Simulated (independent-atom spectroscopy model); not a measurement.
Computed as the mass-weighted sum of elemental attenuation coefficients from the Elam tables. Densities come from database cells, mostly DFT-relaxed, and some compounds are hypothetical. Photon energy 30 keV.

Task: Which material comes closest to a target of 0.065 for narrow-beam half-value layer (mm)?
A. Ba₂Mn₂O₅ (5.495 g/cm³)
B. NbVCo₆ (8.898 g/cm³)
C. Li₄Ti₂Mn₃Ni₃O₁₆ (4.287 g/cm³)
D. SrYb₂S₄ (5.338 g/cm³)
E. LaAlGe (5.682 g/cm³)
F. SrCd₄Pt₂ (10.134 g/cm³)

Result: B. The values are SrCd₄Pt₂ 0.0218; NbVCo₆ 0.0654; SrYb₂S₄ 0.0825; LaAlGe 0.116; Ba₂Mn₂O₅ 0.166; Li₄Ti₂Mn₃Ni₃O₁₆ 0.326.
